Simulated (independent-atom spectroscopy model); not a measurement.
Simulated: specular X-ray reflectivity by Parratt recursion with Névot-Croce roughness and Henke factors; no beam divergence or background; θ is the grazing angle of incidence, not 2θ. Photon energy 8047.8 eV (λ = 1.5406 Å).

Problem. A film of NbN lies on Si (density 2.33 g/cm³, roughness 0.87 nm). What thickness, density and surface roughness give this curve?

(θ (°), log₁₀ R): (0.100, -0.01), (0.150, -0.02), (0.200, -0.03), (0.250, -0.05), (0.300, -0.08), (0.350, -0.15), (0.400, -0.28), (0.450, -0.56), (0.500, -1.11), (0.550, -2.11), (0.600, -2.27), (0.650, -1.88), (0.700, -1.85), (0.750, -2.01), (0.800, -2.33), (0.850, -2.87), (0.900, -3.65), (0.950, -3.44), (1.000, -3.11), (1.050, -3.03), (1.100, -3.11), (1.150, -3.34), (1.200, -3.71), (1.250, -4.29), (1.300, -4.70), (1.350, -4.38), (1.400, -4.19), (1.450, -4.17), (1.500, -4.29), (1.550, -4.53), (1.600, -4.91), (1.650, -5.43), (1.700, -5.67), (1.750, -5.47), (1.800, -5.34), (1.850, -5.36), (1.900, -5.49), (1.950, -5.74), (2.000, -6.10), (2.050, -6.54)

Solution. The curve was made with thickness 10.8 nm, density 8.46 g/cm³ and roughness 0.78 nm. In a fit the fringe spacing fixes the thickness, the fringe contrast, and the critical angle where the film's is the higher one, the density, and the decay at high angle the roughness. Three successive clear minima on this grid, from 0.9° to 1.7°, give λ/(2Δsin θ) ≈ 11 nm without a refraction correction.
